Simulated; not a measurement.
Given:

MoSe2:
```
CELL_PARAMETERS angstrom
      3.30774     0.00000     0.00000
     -1.65387     2.86458     0.00000
      0.00000     0.00000    13.16883
ATOMIC_POSITIONS crystal
  Mo 0.66667 0.33333 0.25000
  Mo 0.33333 0.66667 0.75000
  Se 0.33333 0.66667 0.37570
  Se 0.66667 0.33333 0.62430
  Se 0.66667 0.33333 0.87570
  Se 0.33333 0.66667 0.12430
```

This is the r²SCAN+D4-relaxed structure. Cartesian axes are those of the cell as given.

Problem. All from r²SCAN+D4 in a plane-wave PAW code, unless another level is named. Predict the Hill bulk and shear moduli.

Solution. 47.0 and 32.8 GPa.

Problem. What about the elastic constants (relaxed ions, GPa)?

Solution. C11 = 182, C12 = 45.1, C13 = 9.7, C33 = 42.2, C44 = 13.8.

Problem. What about the highest zone-centre frequency (without LO–TO term)?

Solution. 355 cm⁻¹.

Space group P6_3/mmc. Symmetry was held in the r²SCAN+D4 relaxation. The run is not spin-polarised.

Potentials: the later of the program's two PAW sets.
